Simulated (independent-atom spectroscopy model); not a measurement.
Ion backscattering of Rb₂ScAgCl₆

Material: Rb₂ScAgCl₆, density 3.096 g/cm³ (from a DFT-relaxed cell). Calculated for a thin film: kinematic factor at the mean atomic weight, Rutherford cross section in the laboratory frame with L'Ecuyer screening, area = atoms × cross section. Energy loss, isotope splitting and nuclear resonances are left out, resolution is ideal, and atoms about as light as the ion give no peak.

Conditions: 2 MeV ⁴He ions, scattering angle 170°.

| energy (keV) | assignment | relative intensity | kinematic factor | cross section (b/sr) |
| --- | --- | --- | --- | --- |
| 1275 | Cl | 62.3 | 0.6375 | 0.370 |
| 1403 | Sc | 16.0 | 0.7016 | 0.569 |
| 1660 | Rb | 100.0 | 0.8302 | 1.78 |
| 1726 | Ag | 80.6 | 0.8630 | 2.87 |

Question: How do the shares of the listed intensity compare with the atomic fractions?

Answer: Rb: 38.6 % of the intensity, 20.0 % of the atoms; Ag: 31.1 % of the intensity, 10.0 % of the atoms; Cl: 24.1 % of the intensity, 60.0 % of the atoms; Sc: 6.2 % of the intensity, 10.0 % of the atoms. The Rutherford cross section grows roughly as Z².
